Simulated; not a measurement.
A run. Input:

Input:
```yaml
crystal:
  lattice:
    - [3.2608839895, 0.0, 0.0]
    - [-1.6304419948, 2.8240083737, 0.0]
    - [0.0, 0.0, 13.4310124189]
  atoms:
    - { symbol: Zr, position: [0.6666666667, 0.3333333333, 0.5954637701] }
    - { symbol: Zr, position: [0.3333333333, 0.6666666667, 0.4045362299] }
    - { symbol: Zr, position: [0.3333333333, 0.6666666667, 0.0954637701] }
    - { symbol: Zr, position: [0.6666666667, 0.3333333333, 0.9045362299] }
    - { symbol: Si, position: [0.6666666667, 0.3333333333, 0.25] }
    - { symbol: Si, position: [0.3333333333, 0.6666666667, 0.75] }
    - { symbol: N, position: [0.0, 0.0, 0.5] }
    - { symbol: N, position: [0.0, 0.0, 0.0] }
kpoints:
  mp_grid: { grid: [14, 14, 3] }
hamiltonian:
  xc: r2scan
  pseudopotentials: { paw: { folder: ./paw }, kind: paw }
scf:
  occupations: { method: gaussian, width: 0.05 }
relax:
  f_tol: 0.002
  max_steps: 60
  cell: { stress_tol: 0.015 }
output: { eigenvalues: true }
```

Output (shortened):

```
Pseudopotential: Zr, paw, valence charge 12
Pseudopotential: Si, paw, valence charge 4
Pseudopotential: N, paw, valence charge 5
Functional definition: r2SCAN
Crystal: 8 atoms, lattice volume = 123.683 Å³
Basis set: ecut = 500 eV, 3139 PW (Γ), exchange–correlation on 96×96×400 points (64 copies of the dense FFT grid, shifted against one another)
Bands: 41, of which v1, the nominal top of the filled ones, is band 33 counted from 1 (32 counted from 0)
Symmetry: 24 space group operations
Space group: P63/mmc (ITA 194), of the structure as read, at distance tolerance 5.0e-5 Å
k-points: 48 of 588
SCF 1 converged in 9 iterations: F = -18837.911253 eV  dr2 = 1.30e-8
relax step   1: F+E_penalty+E_count = -18837.91125329 eV  Δ(F+E_penalty+E_count) = +0.000e0 eV  max|allowed force component| = 9.107e-2 eV/Å  Δτ_max = 0.0000 Å  P = +0.115 GPa  Ω = 123.683 Å³  (9 SCF iters, dr2 threshold 1.00e-7 eV, accepted)
Crystal: 8 atoms, lattice volume = 123.415 Å³
Basis set: ecut = 500 eV, 3103 PW (Γ), exchange–correlation on 96×96×400 points (64 copies of the dense FFT grid, shifted against one another)
SCF 2 converged in 7 iterations: F = -18837.910597 eV  dr2 = 2.91e-8
relax step   2: F+E_penalty+E_count = -18837.91059664 eV  Δ(F+E_penalty+E_count) = +6.567e-4 eV  max|allowed force component| = 1.191e-1 eV/Å  Δτ_max = 0.0104 Å  P = +0.205 GPa  Ω = 123.415 Å³  energy of the carried Pulay correction = +1.495e-4 eV  (7 SCF …
Crystal: 8 atoms, lattice volume = 123.707 Å³
Basis set: ecut = 500 eV, 3115 PW (Γ), exchange–correlation on 96×96×400 points (64 copies of the dense FFT grid, shifted against one another)
SCF 3 converged in 10 iterations: F = -18837.912070 eV  dr2 = 9.42e-13
relax step   3: F+E_penalty+E_count = -18837.91206987 eV  Δ(F+E_penalty+E_count) = -8.166e-4 eV  max|allowed force component| = 2.325e-4 eV/Å  Δτ_max = 0.0044 Å  P = -0.026 GPa  Ω = 123.707 Å³  energy of the carried Pulay correction = -1.319e-5 eV  (10 SCF iters, accepted)
Crystal: 8 atoms, lattice volume = 123.688 Å³
SCF 4 converged in 5 iterations: F = -18837.912082 eV  dr2 = 1.72e-9
relax step   4: F+E_penalty+E_count = -18837.91208195 eV  Δ(F+E_penalty+E_count) = -1.209e-5 eV  max|allowed force component| = 9.794e-5 eV/Å  Δτ_max = 0.0000 Å  P = +0.002 GPa  Ω = 123.688 Å³  energy of the carried Pulay correction = -2.647e-6 eV  (5 SCF …
Crystal: 8 atoms, lattice volume = 123.688 Å³
SCF 5 converged in 5 iterations: F = -18837.912084 eV  dr2 = 2.30e-12
relax step   5: F+E_penalty+E_count = -18837.91208379 eV  Δ(F+E_penalty+E_count) = -1.834e-6 eV  max|allowed force component| = 1.124e-4 eV/Å  Δτ_max = 0.0000 Å  P = +0.002 GPa  Ω = 123.688 Å³  stress off target by 2.24e-3 GPa  SCF on the basis re-selected at …
SCF converged after 5 iterations
Stability not checked: this state was not tested for a lower state beside it, because too few of the mixer's solves of this state at the end of the SCF gave a …
Free energy (F): -18837.912084 eV
Harris-Foulkes:  -18837.912084 eV  (|F-HF|=1.09e-11)
Internal energy: -18837.908549 eV  (E = F + TS)
E sigma→0 (E₀):  -18837.910316 eV
Entropy (-TS):   -0.003535 eV (-0.442 meV/atom)
Fermi energy:    14.591641 eV
--- Per-component energies (eV) ---
  E_band       = -318.488239
  E_kinetic    = 1610.034600
  E_local      = -3435.504261  (includes V_loc(G=0)·N_el)
  E_nonlocal   = 409.090705
  E_hartree    = 1273.950817
  E_xc         = -823.383278
  E_vxc        = -1083.353007  (∫ρ·V_xc dr)
  E_paw        = -13220.477969  (= ΣΔE_a)
  E_vpaw       = -427.998255  (= ΣTr[D̂ρ^β])
  E_aug_tail   = -0.000003  (compensation charges beyond the density's cutoff)
  E_vtau       = 61.340322  (kinetic-family band-sum trace: ∫τ·v_τ [+ j·A + Jᵃ·Aᵃ] dr)
  E_ewald      = -4650.748198
  E_core_change = -0.870963  (= ΣΔE_core)
  E_smearing   = -0.003535  (= −TS)
  E_closure    = 0.000000  (closes the sum)
  Σ components = -18837.912084   (vs F -18837.912084, Δ=0.00e0)
--- Forces (eV/Å), atoms counted from 1 ---
  atom   1  Zr     0.00000000     0.00000000    -0.00011238
  atom   2  Zr     0.00000000     0.00000000     0.00011238
  atom   3  Zr     0.00000000     0.00000000    -0.00011238
  atom   4  Zr     0.00000000     0.00000000     0.00011238
  atom   5  Si     0.00000000     0.00000000     0.00000000
  atom   6  Si     0.00000000     0.00000000     0.00000000
  atom   7  N      0.00000000     0.00000000     0.00000000
  atom   8  N      0.00000000     0.00000000     0.00000000
  max |Σ_I F_I| component: 3.24e-17 eV/Å
--- Stress (GPa, compression-positive) ---
        0.002238       0.000000       0.000000
        0.000000       0.002238       0.000000
        0.000000       0.000000       0.001715
  P = ⅓ Tr σ = 0.0021 GPa (0.021 kbar)
--- Band table (eV; the first three rows and the last of 48) ---
  k-point 0: bands = ["-36.3443", "-36.3430", "-36.2536", "-36.2523", "-14.1939", "-14.1567", "-13.5015", "-13.4576", "-13.3552", "-13.3552", "-13.3535", "-13.3535", "-13.2968", "-13.2968", "-13.2951", "-13.2951", "-1.7622", "-1.7177", "4.2217", "4.4417", …
  k-point 1: bands = ["-36.3440", "-36.3433", "-36.2533", "-36.2526", "-14.1850", "-14.1664", "-13.4900", "-13.4682", "-13.3547", "-13.3547", "-13.3539", "-13.3539", "-13.2964", "-13.2964", "-13.2955", "-13.2955", "-1.7511", "-1.7289", "4.2732", "4.3828", …
  k-point 2: bands = ["-36.3389", "-36.3377", "-36.2503", "-36.2490", "-14.1817", "-14.1456", "-13.5108", "-13.4710", "-13.3865", "-13.3813", "-13.3686", "-13.3669", "-13.3323", "-13.3296", "-13.3003", "-13.2985", "-1.7336", "-1.6939", "4.3113", "4.4952", …
  k-point 47: bands = ["-36.2035", "-36.2030", "-36.1962", "-36.1957", "-14.0918", "-14.0896", "-13.9462", "-13.9410", "-13.9039", "-13.8992", "-13.7285", "-13.7260", "-13.5342", "-13.5249", "-13.4994", "-13.4896", "-1.4163", "-1.4150", "7.5163", "7.5777", …
--- Relaxed structure (4 steps of the walk, 3 accepted, 1 SCFs on fresh bases) ---
  F+E_penalty+E_count = -18837.91208379 eV   max|allowed force component| = 1.124e-4 eV/Å   (the final SCF, on the basis selected at the relaxed cell)
  cell:  # Å, volume = 123.6878 Å³
    - [3.262390388409203, 2.8880778601509742e-11, 0.0]
    - [-1.631195194229613, 2.825312953410111, 0.0]
    - [1.051006176689619e-19, 0.0, 13.419127851292348]
  atoms:
    - { symbol: Zr, position: [0.6666666666666665, 0.33333333333333326, 0.5957910547426711] }
    - { symbol: Zr, position: [0.3333333333333332, 0.6666666666666665, 0.40420894525732864] }
    - { symbol: Zr, position: [0.3333333333333332, 0.6666666666666665, 0.09579105474267129] }
    - { symbol: Zr, position: [0.6666666666666665, 0.33333333333333326, 0.9042089452573284] }
    - { symbol: Si, position: [0.6666666666666665, 0.33333333333333326, 0.24999999999999997] }
    - { symbol: Si, position: [0.3333333333333332, 0.6666666666666665, 0.75] }
    - { symbol: N, position: [0.0, 0.0, 0.49999999999999994] }
    - { symbol: N, position: [0.0, 0.0, 0.0] }
```

Cost: roughly 120 core-seconds on shared cores.

Space group P6_3/mmc. The start of the workflow was typed in or built on a structure type; neither database checked (COD, Materials Project) lists it. Its standing as an ambient phase is unchecked. Symmetry was held in the r²SCAN relaxation; its stability against distortions is not shown here. The run is not spin-polarised. Spin–orbit coupling is left out wherever it is not named.

Potentials: the earlier of the program's two PAW sets. The files were generated under PBE; for other functionals the program regenerates the frozen cores, and for LDA and PBEsol the local potential too.

The program is a plane-wave DFT code.
